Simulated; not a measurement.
# B2W: stiffness from a series of strains

```
CELL_PARAMETERS angstrom
3.02000 0.00000 0.00000
-1.51000 2.61540 0.00000
0.00000 0.00000 3.05000
ATOMIC_POSITIONS crystal
B 0.33333 0.66667 0.50000
B 0.66667 0.33333 0.50000
W 0.00000 0.00000 0.00000
```

Atom numbers follow the list: B1, B2, W3.

The cell comes from COD entry 1510851, which wasn't checked; take it as a given geometry.

Spin–orbit coupling is left out, though it moves levels of the heavy atoms by tenths of an eV or more.

Method: DFT, LDA, all-electron LAPW, scalar-relativistic.

The runs use a Γ-centred 14×14×12 k mesh, Fermi–Dirac smearing of 0.05 eV, basis error target 0.5 meV/atom, no spin polarisation.

The strain is applied along the Cartesian axes of the cell as listed (the other components stay zero). Fractional coordinates are held (clamped ions).

σ is the change of stress from the unstrained cell, whose pressure is 22.1 GPa (positive in compression); in σ tension is positive, so slopes are stress–strain coefficients at that pressure. In a metal the k mesh adds noise.

Only quantities that a quadratic follows smoothly over the whole series are listed; rougher ones are left out.

```
εxx = εyy  σzz (GPa)  σxx (GPa)
  -0.0200     -16.28     -21.16
   0.0000       0.00       0.00
   0.0100       6.80       9.43
   0.0200      13.01      18.07
```

(1) Fit the series and read off the stiffness at zero strain.

(2) One run, at εxx = εyy = -0.0100, is withheld. Predict its row.

Results:

(1) Least-squares fits y = p0 + p1 x + p2 x² to the rows give σzz (GPa): p1 = 731, p2 = -4000; σxx (GPa): p1 = 981, p2 = -3900. So C13 + C23 = 731 GPa and C11 + C12 = 981 GPa, for these axes.

(2) The fits give -7.76, -10.19; the run gave -7.59, -10.22.

Time and hardware: 5 timed runs behind this (inputs of 3 atoms) took 35 to 76 s of wall time each (median 36 s), on one thread of AMD EPYC 7R43 (Zen 3) or Arm Neoverse V1. Launch command: `dft run input.yaml --threads 1 --pin off --max-ram 4096MiB --backend cpu --events-out ev --progress --plain --runs-dir out`. The hosts were shared with other jobs. The program was a development build.
